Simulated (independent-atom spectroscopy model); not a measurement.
X-ray reflectivity of HfO₂ / SiO₂ / C / Pt / SrTiO₃

Calculated: specular X-ray reflectivity by Parratt recursion with Névot-Croce roughness and Henke factors; no beam divergence or background; θ is the grazing angle of incidence, not 2θ. Photon energy 8047.8 eV; layers from the top.

| layer | density (g/cm³) | thickness (nm) | roughness of its top (nm) |
| --- | --- | --- | --- |
| HfO₂ | 8.93 | 24.1 | 0.95 |
| SiO₂ | 1.93 | 11.8 | 0.61 |
| C | 1.96 | 2.52 | 0.27 |
| Pt | 20.29 | 1.98 | 0.66 |
| SrTiO₃ | 5.12 | substrate | 0.52 |

| θ (°) | log₁₀ R |
| --- | --- |
| 0.07 | -0.01 |
| 0.09 | -0.01 |
| 0.11 | -0.02 |
| 0.13 | -0.02 |
| 0.15 | -0.03 |
| 0.17 | -0.03 |
| 0.19 | -0.03 |
| 0.21 | -0.04 |
| 0.23 | -0.05 |
| 0.25 | -0.05 |
| 0.27 | -0.06 |
| 0.29 | -0.07 |
| 0.31 | -0.08 |
| 0.33 | -0.10 |
| 0.35 | -0.13 |
| 0.37 | -0.20 |
| 0.39 | -0.40 |
| 0.41 | -0.81 |
| 0.43 | -0.81 |
| 0.45 | -1.69 |
| 0.47 | -0.99 |
| 0.49 | -0.74 |
| 0.51 | -0.93 |
| 0.53 | -1.58 |
| 0.55 | -1.29 |
| 0.57 | -0.93 |
| 0.59 | -0.93 |
| 0.61 | -1.24 |
| 0.63 | -1.91 |
| 0.65 | -1.72 |
| 0.67 | -1.42 |
| 0.69 | -1.51 |
| 0.71 | -1.97 |
| 0.73 | -2.09 |
| 0.75 | -1.59 |
| 0.77 | -1.41 |
| 0.79 | -1.46 |
| 0.81 | -1.68 |
| 0.83 | -1.83 |
| 0.85 | -1.71 |
| 0.87 | -1.61 |
| 0.89 | -1.68 |
| 0.91 | -1.94 |
| 0.93 | -2.30 |
| 0.95 | -2.28 |
| 0.97 | -2.09 |
| 0.99 | -2.08 |
| 1.01 | -2.23 |
| 1.03 | -2.36 |
| 1.05 | -2.24 |
| 1.07 | -2.07 |
| 1.09 | -2.04 |
| 1.11 | -2.13 |
| 1.13 | -2.30 |
| 1.15 | -2.43 |
| 1.17 | -2.42 |
| 1.19 | -2.42 |
| 1.21 | -2.52 |
| 1.23 | -2.76 |
| 1.25 | -2.96 |

The reflectivity stays below one half from 0.39° on. Away from its ends the grid shows 7 minima deeper than 0.02 in log₁₀ R, and log₁₀ R is -3.0 at 1.25°.
